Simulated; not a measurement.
**Acoustic Bragg mirrors: impedance contrast**

A short materials screen. An acoustic mirror alternates quarter-wave layers of high and low impedance; the larger the ratio, the fewer layers.

The yardstick is bcc W. Each row is paired with the reference. Frequency 6 GHz, 2 pairs, polycrystalline averages.

Where the numbers come from: density: r²SCAN, relaxed cell; longitudinal speed: r²SCAN, elastic tensor, Hill average.

Working rules: Z = ρ v_l; layer = v_l/4f; ratio = larger Z over smaller Z; isolation ≈ 20 × 2 × log₁₀(ratio), up to a constant set by the substrate.

```tsv
crystal	density (g/cm³)	v_l (km/s)	impedance (MRayl)	quarter wave (nm)	impedance ratio	isolation (dB)
bcc W, reference	19.20	5.28	101.38	220	1.000	0
LuOs3B2 (P6/mmm, hP6)	16.21	5.29	85.75	220	1.182	3
TiB2 (P6/mmm)	4.52	11.70	52.88	488	1.917	11
HfB2 (P6/mmm)	11.21	7.28	81.61	303	1.242	4
HfB (rock salt)	11.20	5.15	57.68	215	1.758	10
ZrB2 (P6/mmm)	6.07	9.61	58.33	400	1.738	10
ZnF2 (rutile)	4.96	5.82	28.87	243	3.512	22
Sc3InB (anti-perovskite)	4.22	6.23	26.29	260	3.856	23
Mg3Sb2 (P-3m1)	4.01	4.22	16.92	176	5.992	31
LaB6 (Pm-3m)	4.73	8.81	41.67	367	2.433	15
HfC (rock salt)	12.66	6.31	79.88	263	1.269	4
4H-SiC	3.22	12.43	40.02	518	2.533	16
```

Runs started from generated or typed cells of the structure named: bcc W; TiB2; Mg3Sb2; 4H-SiC. Not checked to be the ambient phase: LuOs3B2 (P6/mmm, hP6); HfB (rock salt); Sc3InB (anti-perovskite). Spin–orbit coupling is left out unless named.

Worked for 4H-SiC:

Z = 3.22 × 12.43 = 40.02 MRayl; quarter wave: 12.43 km/s/(4 × 6 GHz) = 518 nm; impedance ratio: larger of 40.02/101.38 and its inverse = 2.533; isolation: 20 × 2 × log₁₀(2.533) = 16 dB.

In order of impedance ratio, highest first: Mg3Sb2 (5.992 ± 0.19), Sc3InB (anti-perovskite) (3.856 ± 0.12), ZnF2 (3.512 ± 0.11), 4H-SiC (2.533 ± 0.080) ≈ LaB6 (2.433 ± 0.077), TiB2 (1.917 ± 0.061), HfB (rock salt) (1.758 ± 0.056) ≈ ZrB2 (1.738 ± 0.055), HfC (1.269 ± 0.040) ≈ HfB2 (1.242 ± 0.039), LuOs3B2 (P6/mmm, hP6) (1.182 ± 0.037). The ± follows from allowances picked for this note (density 1 %, longitudinal speed 3 %), carried to first order and added in quadrature, each row's own inputs moving alone; ≈ joins neighbours closer than their two ± added in quadrature.

Sputtered films are textured or amorphous and softer than these crystals; shear waves need a mirror of their own. Where several phases of a formula are at hand, those over 0.1 eV/atom above the lowest were not drawn (by r²SCAN where it compared them, else by the largest value; a layered or molecular lowest phase counts only with a dispersion term); other phases could lie lower still. Rows are a sample by related chemistry or structure, familiar materials first, kept where one row at least reaches a ratio of 2.5. Limits of the draw: impedance over 8 MRayl; for moduli and speeds, an anisotropy index under 2.5, no layered crystals; no unfamiliar magnets, and cubic perovskites only if shown or known to be stable. As a rule kept out of such tables: 4f compounds, open-shell compounds run without a Hubbard term, cells found unstable in the tests at hand, cells close to a higher symmetry, and runs set to a pressure or over 12 % in volume from the crystal's fullest run.
